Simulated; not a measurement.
Problem. Each is relaxed and computed with an electronic-structure code at the PBE level (PAW). Which is the only metal?
(A) SiN2, Pa-3 (Si on 4a, N on 8c)
(B) SiBi2O5, Cmcm (Pearson symbol oS32)
(C) CdSiN2, R-3m (Cd on 3a, Si on 3b, N on 6c)
(D) V3Si, Fm-3m (Si on 4a, V on 4b, V on 8c)

Solution. D, V3Si, Fm-3m (Si on 4a, V on 4b, V on 8c). V3Si: metal; SiN2: gap 5.04 eV (indirect); SiBi2O5: gap 2.76 eV; CdSiN2: gap 0.97 eV (indirect). Spin orders computed, not proven ground states: V3Si, Fm-3m (Si on 4a, V on 4b, V on 8c) ferrimagnetic. Constructed cells (a structure type filled with these elements, in neither database checked): V3Si, Fm-3m (Si on 4a, V on 4b, V on 8c). Typed or built starts, not in the databases checked: SiN2, Pa-3 (Si on 4a, N on 8c); SiBi2O5, Cmcm (Pearson symbol oS32); CdSiN2, R-3m (Cd on 3a, Si on 3b, N on 6c). All cells were relaxed under the symmetry of their starts (and spin orders); stability against distortions was not tested throughout. Scalar-relativistic: spin–orbit coupling is off unless named, which matters more the heavier the elements.

Potentials: the earlier of the program's two PAW sets.
